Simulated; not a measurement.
Al₂HgSe₄ in space group I-4 (No. 82; Al on 2d, Al on 2b, Hg on 2a, Se on 8g) at seven volumes, plane-wave PAW r²SCAN, shape and atoms relaxed at each. One row is withheld.

```json
[
 {"V (Å³/atom)": "23.741", "P (GPa)": "4.50", "gap on the k-mesh (eV)": "2.14"},
 {"V (Å³/atom)": "24.524", "P (GPa)": "2.74", "gap on the k-mesh (eV)": "2.07"},
 {"V (Å³/atom)": "25.306", "P (GPa)": "1.25", "gap on the k-mesh (eV)": "2.01"},
 {"V (Å³/atom)": "26.089", "P (GPa)": "0.00", "gap on the k-mesh (eV)": "1.94"},
 {"V (Å³/atom)": "26.872", "P (GPa)": "-1.06", "gap on the k-mesh (eV)": "1.87"},
 {"V (Å³/atom)": "27.654", "P (GPa)": "-1.98", "gap on the k-mesh (eV)": "1.76"},
 {"V (Å³/atom)": "28.437", "P (GPa)": "?", "gap on the k-mesh (eV)": "?"}
]
```

Fit the shown pressures and predict the withheld one.

Third-order Birch–Murnaghan: P = (3/2)B₀(x^(7/2) − x^(5/2))[1 + (3/4)(B′ − 4)(x − 1)] with x = (V₀/V)^(2/3). Least squares on the six rows gives V₀ = 26.087 Å³/atom, B₀ = 38.58 GPa, B′ = 4.50. At V = 28.437, x = 0.9441 and P = -2.74 GPa. The run itself gave -2.77 GPa.

Do the same for the gap.

A parabola in y = ln(V/V₀) gives E_g = 1.94 + (-2.6)y + (-6)y² eV; at y = 0.0863 that is 1.67 eV. The run gave 1.63 eV, so the parabola, carried past its last point, misses part of the faster fall on expansion. The band edges may move to other bands or points there, but a smooth curve of higher order is not ruled out.

The first step of the workflow began from a Materials Project structure, measured or hypothetical; the Crystallography Open Database files this formula in space group No. 82, but the cells were not matched. Its standing as an ambient phase is unchecked. The cell was relaxed with r²SCAN under the symmetry of its start; its stability against distortions is not shown here. Spin–orbit coupling is left out wherever it is not named.

Potentials: the later of the program's two PAW sets.
